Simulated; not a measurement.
# Ti3C2F2 as a free-standing sheet: computed properties

Ti₃C₂F₂:
```
CELL_PARAMETERS angstrom
      3.07488     0.00000     0.00000
     -1.53744     2.66293     0.00000
      0.00000     0.00000    41.00000
ATOMIC_POSITIONS crystal
  F  0.00000 0.00000 0.41202
  Ti 0.33333 0.66667 0.44261
  C  0.66667 0.33333 0.46861
  Ti 0.00000 0.00000 0.50000
  C  0.33333 0.66667 0.53139
  Ti 0.66667 0.33333 0.55739
  F  0.00000 0.00000 0.58798
```
Free-standing layer in the xy plane with vacuum along z and no interaction between images.

Method: the unnamed program at the PBE level (PAW). Lattice and atoms are relaxed at this level; other levels are named.

### Structure

| Property | Result |
|---|---|
| In-plane lattice | a = 3.075 Å |
| Distance between the outermost nuclei | 7.21 Å |

### Electronic structure

| Item | Result |
|---|---|
| Electronic character | metallic |
| Work function | 4.72 eV |

### Phonons

| Property | Value |
|---|---|
| Highest zone-centre frequency | 20.74 THz |
| Dynamical stability at Γ | no clearly imaginary mode |

Space group P-3m1 (M3X2T2 MXene-type). The layer was typed in or built on a layer type; whether it exists free-standing was not checked. The PBE relaxation kept the symmetry of its start. No spin polarisation was allowed. Without spin polarisation and U, an open-shell compound can come out a false metal. As this level gives no gap, phonon frequencies hold no LO–TO term and depend on the k-mesh and smearing (Fermi–Dirac, 0.1 eV here).

Potentials: the later of the program's two PAW sets.
